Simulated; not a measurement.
# How far is this BaPb3 from the hull?

All numbers below come from an electronic-structure code, DFT PBE, scalar-relativistic, plane waves, PAW. All cells share a 420 eV cutoff and Γ-centred k meshes spaced at most about 0.3 Å⁻¹ (about 0.25 or finer for metals, 2π included). No spin polarisation.

Energies over the elements count from the elements' standard structures at the same level, with no fitted energy shifts.

Temperature and zero-point effects are left out. These runs have no spin–orbit coupling, which can matter for Pb.

The competitors are the elements and 4 reference phases of this chemical system (from databases or known types: Ba2Pb, Ba3Pb5, BaPb, BaPb3), relaxed at the same level; other known phases may be missing.

The candidate was reached from: ZrCl3 type (P6_3/mcm), changed on relaxing.

Space group P6/mmm (No. 191). a = 6.684 Å, b = 6.684 Å, c = 3.609 Å, α = 90.00°, β = 90.00°, γ = 120.00°
```json
{"atom": "Ba", "site": "1a", "symmetry": "6/mmm", "x": "0.0000", "y": "0.0000", "z": "0.0000"}
{"atom": "Pb", "site": "3g", "symmetry": "mmm", "x": "0.5000", "y": "0.0000", "z": "0.5000"}
```

Question: Where does it stand against these competitors?

Answer: Not the lowest form: another structure of the same formula lies lower. Its formation energy is -0.278 eV/atom. The lowest competing phase at this composition is this:

```json
{"phase": "BaPb3", "space group": "R-3m (No. 166)", "source": "Materials Project", "share of atoms": "1.0000", "ΔE_f (eV/atom)": "-0.385"}
```

The candidate lies 107 meV/atom above this phase. The candidate matches no cell in the subsets of the Crystallography Open Database and the Materials Project at hand. It is metastable at best. Whether it is a true minimum wasn't tested by phonons.
